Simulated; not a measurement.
WGe2P4:
```xyz
7
Lattice="3.5489 0.0000 0.0000 -1.7745 3.0735 0.0000 0.0000 0.0000 46.0000" Properties=species:S:1:pos:R:3 pbc="T T F"
P      0.0000     2.0490    18.1849
Ge     1.7745     1.0245    19.2781
P      1.7745     1.0245    21.6116
W      0.0000     0.0000    23.0000
P      1.7745     1.0245    24.3884
Ge     1.7745     1.0245    26.7219
P      0.0000     2.0490    27.8151
```
The layer is periodic in x and y and isolated along z.

Relaxed with PBE.

**Question.** All from DFT-PBE with PAW potentials, unless another level is named. Give the electron affinity (Kohn–Sham).

**Answer.** 4.85 eV.

**Question.** And the hole effective mass with spin–orbit coupling, in the valley at K?

**Answer.** 0.098 mₑ.

Space group P-6m2 (MA2Z4 (prismatic core, outer Z over the empty site)-type). The layer was typed in or built on a layer type; whether it exists free-standing was not checked. Symmetry was held in the PBE relaxation; its stability against distortions is not shown here. The run is not spin-polarised. Spin–orbit coupling is left out wherever it is not named.

Potentials: the later of the program's two PAW sets.

Edges and masses are those of Kohn–Sham bands, whose gap is no quasiparticle gap.
